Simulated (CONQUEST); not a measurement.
Input and output of a self-consistent single point for WSe2 (P6_3/mmc, 12 atoms in the cell; from Materials Project mp-1821, changed as shown) (CONQUEST).

Computed with PBE, numerical atomic orbitals double-zeta with polarisation (the shipped basis), PseudoDojo norm-conserving potentials made for PBE run with CONQUEST 1.3.

The change in words: lattice scaled by 0.98. Reference geometry (P6_3/mmc):
```
WSe2
1.0
    3.31993     0.00000     0.00000
    0.00000     5.75029     0.00000
    0.00000     0.00000    13.73719
W Se
4 8
Cartesian
  1.65996   0.95838  10.30289
  0.00000   1.91676   3.43430
  0.00000   3.83353  10.30289
  1.65996   4.79190   3.43430
  0.00000   1.91676  11.96509
  1.65996   0.95838   1.77210
  1.65996   0.95838   5.09650
  0.00000   1.91676   8.64069
  1.65996   4.79190  11.96509
  0.00000   3.83353   1.77210
  0.00000   3.83353   5.09650
  1.65996   4.79190   8.64069
```

Reference input (self-consistent single point, DFT, PBE, numerical atomic orbitals double-zeta with polarisation (the shipped basis), PseudoDojo norm-conserving potentials made for PBE): basis = DZP; Diag.MPMeshX, Y, Z = 6 4 2; potentials = PseudoDojo norm-conserving PBE; Grid.GridCutoff = 140 Ha; DM.SolutionMethod = diagon; Diag.kT = 0.001837 Ha; Diag.GammaCentred = true; minE.SCTolerance = 1.0e-06; SC.MaxIters = 100; SC.LinearMixingFactor = 0.5; SC.KerkerPreCondition = true; SC.KerkerFactor = 0.1 1/bohr. This run's input differs from it in these lines:

```diff
@@ -31,18 +31,18 @@
 # file: input.coords
-     6.273758453      0.000000000      0.000000000
-     0.000000000     10.866469458      0.000000000
-     0.000000000      0.000000000     25.959526822
+     6.148282528      0.000000000      0.000000000
+     0.000000000     10.649139615      0.000000000
+     0.000000000      0.000000000     25.440335908
 12
-    3.136879226     1.811081865    19.469645116  1 T T T
-    0.000000000     3.622152864     6.489881705  1 T T T
-    0.000000000     7.244316594    19.469645116  1 T T T
-    3.136879226     9.055387593     6.489881705  1 T T T
-    0.000000000     3.622152864    22.610747862  2 T T T
-    3.136879226     1.811081865     3.348778960  2 T T T
-    3.136879226     1.811081865     9.630984451  2 T T T
-    0.000000000     3.622152864    16.328542371  2 T T T
-    3.136879226     9.055387593    22.610747862  2 T T T
-    0.000000000     7.244316594     3.348778960  2 T T T
-    0.000000000     7.244316594     9.630984451  2 T T T
-    3.136879226     9.055387593    16.328542371  2 T T T
+    3.074141264     1.774860152    19.080251931  1 T T T
+    0.000000000     3.549709655     6.360083977  1 T T T
+    0.000000000     7.099429960    19.080251931  1 T T T
+    3.074141264     8.874279463     6.360083977  1 T T T
+    0.000000000     3.549709655    22.158532575  2 T T T
+    3.074141264     1.774860152     3.281803332  2 T T T
+    3.074141264     1.774860152     9.438364622  2 T T T
+    0.000000000     3.549709655    16.001971286  2 T T T
+    3.074141264     8.874279463    22.158532575  2 T T T
+    0.000000000     7.099429960     3.281803332  2 T T T
+    0.000000000     7.099429960     9.438364622  2 T T T
+    3.074141264     8.874279463    16.001971286  2 T T T
```

Output (repeated stretches shortened):

```
    new_SC_potl: Starting.  Tolerance:  0.10000E-05

    PulayMixSC: Starting Pulay mixing, A_up =  0.500 A_dn =  0.500
    PulayMixSC: Spin non-polarised calculation.
    PulayMixSC: with Kerker preconditioning, q0 =  0.100
          Harris-Foulkes Energy            :    -34649.587394706759369 eV
          (TS=0 as O(N) or entropic contribution is negligible)
          DFT Total Energy                 :    -34648.837705442158040 eV
          Total number of electrons        :       183.999999999981924
    PulayMixSC: Pulay iteration     1 residual:              0.68255E-03
   [... lines left out ...]
          (TS=0 as O(N) or entropic contribution is negligible)
          DFT Total Energy                 :    -34649.100483602967870 eV
          Total number of electrons        :       184.000096268803730
    PulayMixSC: Pulay iteration     5 residual:              0.42974E-05
          Harris-Foulkes Energy            :    -34649.100505465285096 eV
          (TS=0 as O(N) or entropic contribution is negligible)
          DFT Total Energy                 :    -34649.100509117488400 eV
          Total number of electrons        :       184.000096241889679
    PulayMixSC: Pulay iteration     6 residual:              0.81993E-06
    PulayMixSC: Reached SCF tolerance of  0.81993E-06 after      6 iterations
      | Number of electrons      =       184.000096
      |* band energy as 2Tr[K.H] =     -6722.131810547405621 eV
      |  screened ion-ion energy =    -25831.814487094197830 eV
      |  Ha correction           =        31.801185028084248 eV
      |  XC correction           =     -2126.954992501036031 eV
      |* Harris-Foulkes energy   =    -34649.100505465285096 eV
      |* DFT total energy        =    -34649.100509117488400 eV
      |  estimated accuracy      =         0.000003652202083 eV

    force: Forces on atoms (eV/a0)
    force:  Atom   X              Y              Z
    force:     1  -0.0157170092  -0.0018048562  -0.0000000052
    force:     2  -0.0157170358   0.0018048830  -0.0000000001
   [... lines left out ...]
    force:    12  -0.0007711342   0.0020659695  -1.0719371299

    force: Maximum force :        1.07193714(eV/a0) on atom         9 in z direction
    force: Force Residual:        0.87528251 eV/a0
    force: Total stress:        -13.51348885   -13.39717189   -17.69728731 GPa
    force: Average pressure:     14.86931601 GPa

    force: Finished force
    get_E_and_F: Change in energy during last step of electronic optimisation: -0.21613E-05
```

The run converged in 6 iterations. CONQUEST prints the stress tensor with tension positive. Against the reference run the free energy goes up by 78.0 meV/atom, the pressure goes from 5.02 to 14.87 GPa, the largest force goes from 0.821 to 2.026 eV/Å and the gap on the mesh moves little (1.281 to 1.283 eV).

Spin-orbit coupling is left out, which matters for bands and gaps with elements this heavy. The program uses no crystal symmetry, so grid and mesh can part values that symmetry would make equal. The atom-centred basis is finite, which shifts total energies, pressures, gaps and forces against plane waves. Forces above 1 eV/Å remain at this geometry, of which the finite basis can carry a part. The structure comes from a collection of computed structures, made at another level of theory; the collection holds predicted forms beside known ones.

Cost on one core: roughly 3 core-minutes.
